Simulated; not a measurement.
An unnamed-code run. Input:

Unnamed-code input:
```yaml
crystal:
  lattice:
    - [1.8517755546, 1.0691231149, 10.8070758553]
    - [-1.8517755546, 1.0691231149, 10.8070758553]
    - [0.0, -2.1382462298, 10.8070758553]
  atoms:
    - { symbol: Hf, position: [0.7943802636, 0.7943802636, 0.7943802636] }
    - { symbol: Hf, position: [0.2056197364, 0.2056197364, 0.2056197364] }
    - { symbol: I, position: [0.3932211583, 0.3932211583, 0.3932211583] }
    - { symbol: I, position: [0.6067788417, 0.6067788417, 0.6067788417] }
    - { symbol: N, position: [0.1399833227, 0.1399833227, 0.1399833227] }
    - { symbol: N, position: [0.8600166773, 0.8600166773, 0.8600166773] }
kpoints:
  mp_grid: { grid: [9, 9, 9] }
hamiltonian:
  xc: r2scan
  pseudopotentials: { kind: paw }
scf:
  occupations: { method: gaussian, width: 0.01 }
relax:
  f_tol: 0.01
  max_steps: 60
  cell: { stress_tol: 0.008 }
output: { eigenvalues: true }
```

Output (shortened):

```
Relaxation: its limit of steps is 60 (relax.max_steps)
basis.fft_grid_basis auto: the FFT boxes are laid along the combinations [[1, 0, -1], [0, 1, -1], [0, 0, 1]] of the cell's own vectors, 3.704, 3.704 and 11.017 …
Pseudopotentials: kind: paw
Pseudopotential: Hf, paw, valence charge 26
Pseudopotential: I, paw, valence charge 17
Pseudopotential: N, paw, valence charge 5
Functional definition: r2SCAN
Crystal: 6 atoms, lattice volume = 128.374 Å³
Basis set: ecut = 500 eV, 3261 PW (Γ), FFT grids on a1−a3, a2−a3, a3, exchange–correlation on 120×120×324 points (64 copies of the dense FFT grid, shifted against one another)
Bands: 58, of which v1, the nominal top of the filled ones, is band 48 counted from 1 (47 counted from 0)
Symmetry: 12 space group operations
Space group: R-3m (ITA 166), of the structure as read, at distance tolerance 5.0e-5 Å
k-points: 85 of 729
PAW frozen core: Hf, regenerated for the run's functional
PAW frozen core: I, regenerated for the run's functional
PAW frozen core: N, regenerated for the run's functional
Initial wavefunctions: pseudopotential atomic-orbital guess
Eigensolver: davidson
Functional: x = r2scan, c = r2scan; τ floored in thin density (d = 2e-4 eV/Å³)
all-band conjugate gradients solve this SCF's bands
SCF 1 converged in 8 iterations: F = -47301.355804 eV  dr2 = 2.35e-8
relax step   1: F+E_penalty+E_count = -47301.35580362 eV  Δ(F+E_penalty+E_count) = +0.000e0 eV  max|allowed force component| = 1.440e-2 eV/Å  Δτ_max = 0.0000 Å  P = -0.022 GPa  Ω = 128.374 Å³  (8 SCF iters, dr2 threshold 1.00e-7 eV, accepted)
density extrapolation: transplant  |δρ|_rms = 5.211e-2 e/Å³  SAD shift = 1.204e-2 e/Å³
Crystal: 6 atoms, lattice volume = 128.276 Å³
Initial density: handed on by an earlier stage of this run
Initial wavefunctions: those handed on with the density
SCF 2 converged in 7 iterations: F = -47301.355770 eV  dr2 = 1.12e-8
relax step   2: F+E_penalty+E_count = -47301.35576994 eV  Δ(F+E_penalty+E_count) = +3.368e-5 eV  max|allowed force component| = 2.591e-2 eV/Å  Δτ_max = 0.0043 Å  P = -0.024 GPa  Ω = 128.276 Å³  energy of the carried Pulay correction = +1.976e-5 eV  (7 SCF …
density extrapolation: transplant  |δρ|_rms = 5.214e-2 e/Å³  SAD shift = 9.938e-3 e/Å³
Crystal: 6 atoms, lattice volume = 128.344 Å³
SCF 3 converged in 11 iterations: F = -47301.355844 eV  dr2 = 1.18e-13
relax step   3: F+E_penalty+E_count = -47301.35584426 eV  Δ(F+E_penalty+E_count) = -4.064e-5 eV  max|allowed force component| = 4.799e-4 eV/Å  Δτ_max = 0.0009 Å  P = -0.003 GPa  Ω = 128.344 Å³  energy of the carried Pulay correction = +5.887e-6 eV  (11 SCF iters, accepted)
Crystal: 6 atoms, lattice volume = 128.344 Å³
Initial wavefunctions: pseudopotential atomic-orbital guess (no wavefunctions were taken with the density)
SCF 4 converged in 6 iterations: F = -47301.355836 eV  dr2 = 1.17e-12
relax step   4: F+E_penalty+E_count = -47301.35583645 eV  Δ(F+E_penalty+E_count) = +7.803e-6 eV  max|allowed force component| = 4.802e-4 eV/Å  Δτ_max = 0.0000 Å  P = -0.002 GPa  Ω = 128.344 Å³  stress off target by 4.67e-3 GPa  SCF on the basis re-selected at …
SCF converged after 6 iterations
Stability not checked: this state was not tested for a lower state beside it, because too few of the mixer's solves of this state at the end of the SCF gave a …
Free energy (F): -47301.355836 eV
Harris-Foulkes:  -47301.355836 eV  (|F-HF|=7.28e-12)
Internal energy: -47301.355836 eV  (E = F + TS)
E sigma→0 (E₀):  -47301.355836 eV
Fermi energy:    12.449436 eV
--- Per-component energies (eV) ---
  E_band       = -943.308120
  E_kinetic    = 1484.449597
  E_local      = -23066.496035  (includes V_loc(G=0)·N_el)
  E_nonlocal   = -2587.200753
  E_hartree    = 11126.975834
  E_xc         = -929.395288
  E_vxc        = -1036.194884  (∫ρ·V_xc dr)
  E_paw        = -23836.984510  (= ΣΔE_a)
  E_vpaw       = 1953.892951  (= ΣTr[D̂ρ^β])
  E_aug_tail   = -0.000037  (compensation charges beyond the density's cutoff)
  E_vtau       = 54.289331  (kinetic-family band-sum trace: ∫τ·v_τ [+ j·A + Jᵃ·Aᵃ] dr)
  E_ewald      = -9493.434666
  E_core_change = 0.730020  (= ΣΔE_core)
  E_smearing   =  0.000000  (= −TS)
  E_closure    = 0.000000  (closes the sum)
  Σ components = -47301.355836   (vs F -47301.355836, Δ=0.00e0)
--- Forces (eV/Å), atoms counted from 1 ---
  atom   1  Hf     0.00000000     0.00000000     0.00000563
  atom   2  Hf     0.00000000     0.00000000    -0.00000563
  atom   3  I      0.00000000     0.00000000     0.00027959
  atom   4  I      0.00000000     0.00000000    -0.00027959
  atom   5  N      0.00000000     0.00000000    -0.00048021
  atom   6  N      0.00000000     0.00000000     0.00048021
  max |Σ_I F_I| component: 1.63e-19 eV/Å
--- Stress (GPa, compression-positive) ---
       -0.004673       0.000000       0.000000
        0.000000      -0.004673       0.000000
        0.000000       0.000000       0.001888
  P = ⅓ Tr σ = -0.0025 GPa (-0.025 kbar)
  The stress holds the Pulay correction. Without it, at fixed plane waves, as pw.x and ABINIT print it: P = -0.0349 GPa
  The stress includes an estimate of the error left by incomplete SCF convergence (largest component 0.0000 GPa).
--- Band table (eV; the first three rows and the last of 85) ---
  k-point 0: bands = ["-52.0474", "-52.0263", "-33.7347", "-33.7346", "-33.7222", "-33.7222", "-33.7222", "-33.7222", "-33.6813", "-33.6813", "-33.6813", "-33.6813", "-20.2664", "-20.0295", "-20.0295", "-19.9585", "-19.9585", "-19.9443", "-3.9794", "-3.0946", …
  k-point 1: bands = ["-52.0461", "-52.0262", "-33.7344", "-33.7343", "-33.7224", "-33.7224", "-33.7223", "-33.7222", "-33.6812", "-33.6812", "-33.6807", "-33.6807", "-20.2632", "-20.0664", "-20.0368", "-19.9764", "-19.9619", "-19.9363", "-3.8603", "-3.0108", …
  k-point 2: bands = ["-52.0428", "-52.0260", "-33.7337", "-33.7336", "-33.7230", "-33.7229", "-33.7224", "-33.7224", "-33.6812", "-33.6812", "-33.6791", "-33.6791", "-20.2609", "-20.1433", "-20.0550", "-20.0130", "-19.9707", "-19.9345", "-3.5513", "-2.8161", …
  k-point 84: bands = ["-52.0461", "-52.0262", "-33.7344", "-33.7343", "-33.7224", "-33.7224", "-33.7223", "-33.7222", "-33.6812", "-33.6812", "-33.6807", "-33.6807", "-20.2632", "-20.0664", "-20.0368", "-19.9764", "-19.9619", "-19.9363", "-3.8572", …
  band table: 58 of 58 bands, residual norms ≤ 1.0e-3 eV
--- Relaxed structure (3 steps of the walk, 2 accepted, 1 SCFs on fresh bases) ---
  F+E_penalty+E_count = -47301.35583645 eV   max|allowed force component| = 4.802e-4 eV/Å   (the final SCF, on the basis selected at the relaxed cell)
to start a new deck from the relaxed geometry:
  cell:  # Å, volume = 128.3444 Å³
    - [1.8513023279057106, 1.0688498973677425, 10.810151180313174]
    - [-1.8513023279057106, 1.0688498973677425, 10.810151180313174]
    - [0.0, -2.137699794735487, 10.810151180313174]
  atoms:
    - { symbol: Hf, position: [0.7943798354264727, 0.7943798354264727, 0.7943798354264725] }
    - { symbol: Hf, position: [0.20562016457352728, 0.20562016457352728, 0.20562016457352722] }
    - { symbol: I, position: [0.3931950772812057, 0.3931950772812057, 0.3931950772812056] }
    - { symbol: I, position: [0.6068049227187943, 0.6068049227187943, 0.6068049227187943] }
    - { symbol: N, position: [0.14001017238578164, 0.14001017238578164, 0.14001017238578162] }
    - { symbol: N, position: [0.8599898276142185, 0.8599898276142185, 0.8599898276142184] }
```

Cost: roughly 3 core-minutes on shared cores.

The first step of the workflow began from a Materials Project structure, measured or hypothetical; the Crystallography Open Database copy checked does not list it. Whether it is the stable phase at ambient conditions was not checked. The cell was relaxed with r²SCAN under the symmetry of its start; its stability against distortions is not shown here. The run is not spin-polarised. A crystal of weakly bound layers computed without a dispersion correction: the cell and the soft elastic constants depend strongly on that. Spin–orbit coupling is left out wherever it is not named.

Potentials: the later of the program's two PAW sets.

The unnamed code is a plane-wave DFT program.
